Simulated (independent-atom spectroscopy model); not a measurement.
# X-ray fluorescence of Rb₂CdSe₂O₆

Material: Rb₂CdSe₂O₆, density 4.752 g/cm³ (from a cell in the Crystallography Open Database). Simulated primary fluorescence of a thick homogeneous sample (Sherman equation, xraylib cascade cross sections); no secondary enhancement or detector response. Only a fixed set of main lines is modelled (Kα, Kβ; from Sc Lℓ, Lη, Lα, Lβ1-4,6,15, Lγ1-3; from Gd Mα and Mβ, which are rough), and Siegbahn partners within 80 eV are merged at their weighted mean. Lines under 1 keV or 0.3 % are left out.

Conditions: 40 keV photons, incidence 60°, take-off 40° from the surface.

```csv
energy (keV),assignment,relative intensity,depth (μm)
3.133,"Cd Lα1,2",0.31,1.6
11.208,"Se Kα1,2",42.3,27
12.494,"Se Kβ1,3",8.2,35
12.652,Se Kβ2,0.46,36
13.375,"Rb Kα1,2",46.8,20
14.958,"Rb Kβ1,3",9.4,26
15.185,Rb Kβ2,1.1,27
22.984,Cd Kα2,52.2,42
23.174,Cd Kα1,100.0,43
26.083,"Cd Kβ1,3",35.2,55
26.644,Cd Kβ2,6.5,57
```

The depth is the 1/e sampling depth of each line in this geometry.

**Question.** How do the shares of the listed intensity compare with the atomic fractions?

**Answer.** Cd: 64.2 % of the intensity, 9.1 % of the atoms; Rb: 18.9 % of the intensity, 18.2 % of the atoms; Se: 16.8 % of the intensity, 18.2 % of the atoms. Excitation, fluorescence yield and absorption in the matrix differ from line to line. No peak is listed for O (not excited, outside the range or under the cut).
